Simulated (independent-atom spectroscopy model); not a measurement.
# Simulated characterisation of LaSi₂Ir₂

Density 11.205 g/cm³ (from a cell in the Crystallography Open Database); formula mass 580 g/mol; mass fractions La 24.0 %, Si 9.7 %, Ir 66.3 %.

**Photon attenuation.** Computed as the mass-weighted sum of elemental attenuation coefficients from the Elam tables.

```tsv
hν (keV)	μ/ρ (cm²/g)	half-value layer (mm)	photo (%)	coherent (%)	incoherent (%)
10	122.8	0.00504	96.8	3.2	0.0
15	118.6	0.00521	97.8	2.1	0.1
20	56.45	0.0110	96.7	3.2	0.1
40	14.20	0.0436	94.4	4.9	0.7
50	7.952	0.0778	92.5	6.2	1.3
122.1	2.283	0.271	90.5	4.9	4.6
200	0.6862	0.901	79.4	6.7	13.8
202	0.6707	0.922	79.1	6.7	14.1
403	0.1757	3.52	49.3	7.1	43.6
440	0.1543	4.01	45.1	6.9	48.0
```

**Electron mean free paths.** Calculated: TPP-2M for λ, Dirac partial waves of free atoms for elastic scattering, and the effective attenuation length L = λ(1 − 0.738 ω), ω being the single-scattering albedo. The TPP-2M gap parameter is set to 0, which shortens the paths if the solid is an insulator. Both formulas are extrapolated above 2 keV.

TPP-2M valence count per formula unit: 35; free-electron plasmon energy 23.7 eV.

```
energy (eV)  inelastic λ (nm)  elastic (nm)  transport (nm)  albedo  attenuation length (nm)
        112             0.470         0.202           0.897   0.344                    0.351
        200             0.578         0.275            1.35   0.299                    0.450
        500             0.987         0.474            2.15   0.315                    0.758
        700              1.24         0.571            2.73   0.313                    0.957
       1400              2.07         0.831            5.30   0.281                     1.64
       3000              3.76          1.28            13.1   0.223                     3.14
       5000              5.70          1.74            25.9   0.181                     4.94
       5520              6.18          1.85            29.8   0.172                     5.40
```

**X-ray fluorescence.** Calculated with the Sherman equation for a thick sample under monochromatic light: primary fluorescence only, ideal detector. Only a fixed set of main lines is modelled (Kα, Kβ; from Sc Lℓ, Lη, Lα, Lβ1-4,6,15, Lγ1-3; from Gd Mα and Mβ, which are rough), and Siegbahn partners within 80 eV are merged at their weighted mean. Lines under 1 keV or 0.3 % are left out.

Conditions: 15 keV photons, incidence 30°, take-off 60° from the surface.

```tsv
energy (keV)	assignment	relative intensity	depth (μm)
1.979	Ir Mα1,2	3.0	0.43
2.052	Ir Mβ	1.2	0.42
4.649	La Lα1,2	2.4	0.97
5.042	La Lβ1	1.6	1.1
5.062	La Lβ4	0.32	1.1
5.143	La Lβ3	0.51	1.2
5.384	La Lβ2,15	0.51	1.3
8.041	Ir Lℓ	4.1	1.8
9.167	Ir Lα1,2	100.0	2.2
9.650	Ir Lη	1.6	2.3
10.510	Ir Lβ4	7.4	2.5
10.525	Ir Lβ6	1.4	2.5
10.708	Ir Lβ1	66.6	2.5
10.868	Ir Lβ3	9.1	2.5
10.919	Ir Lβ2,15	21.6	2.5
12.513	Ir Lγ1	11.9	2.3
12.841	Ir Lγ2	1.6	2.1
12.924	Ir Lγ3	2.1	2.2
```

The depth is the 1/e sampling depth of each line in this geometry.

**Photoelectron survey.** Simulated without chemical shifts from Dirac-Slater cross sections, dipole angular factors and TPP-2M paths; analyser transmission is flat. The TPP-2M gap parameter is set to 0, which shortens the paths if the solid is an insulator. Listed are full shells bound by more than 14 eV, with kinetic energy above 150 eV and area above 1 % of the strongest (a doublet is listed only if both partners pass the cuts on binding and kinetic energy, and then whole if its stronger partner passes 1 %); Auger lines and the 2s levels of N, O and F are left out, and shallow levels are bands in real solids.

Conditions: photon energy 1486.7 eV, 54.7° between source and analyser.

| binding energy (eV) | assignment | relative intensity |
| --- | --- | --- |
| 16.8 | La 5p3/2 | 2.5 |
| 19.3 | La 5p1/2 | 1.2 |
| 34.3 | La 5s | 1.2 |
| 48.0 | Ir 5p3/2 | 10.5 |
| 60.8 | Ir 4f7/2 | 80.9 |
| 63.0 | Ir 5p1/2 | 4.5 |
| 63.8 | Ir 4f5/2 | 63.6 |
| 95.2 | Ir 5s | 4.6 |
| 99.2 | Si 2p3/2 | 5.5 |
| 99.8 | Si 2p1/2 | 2.8 |
| 102.5 | La 4d5/2 | 19.7 |
| 105.3 | La 4d3/2 | 13.6 |
| 149.7 | Si 2s | 9.6 |
| 196.0 | La 4p3/2 | 14.1 |
| 205.8 | La 4p1/2 | 6.8 |
| 274.7 | La 4s | 5.5 |
| 296.3 | Ir 4d5/2 | 100.0 |
| 311.9 | Ir 4d3/2 | 68.1 |
| 495.8 | Ir 4p3/2 | 45.4 |
| 577.8 | Ir 4p1/2 | 16.2 |
| 691.1 | Ir 4s | 13.1 |
| 836.0 | La 3d5/2 | 81.5 |
| 853.0 | La 3d3/2 | 55.3 |
| 1128.0 | La 3p3/2 | 24.7 |
| 1209.0 | La 3p1/2 | 9.7 |
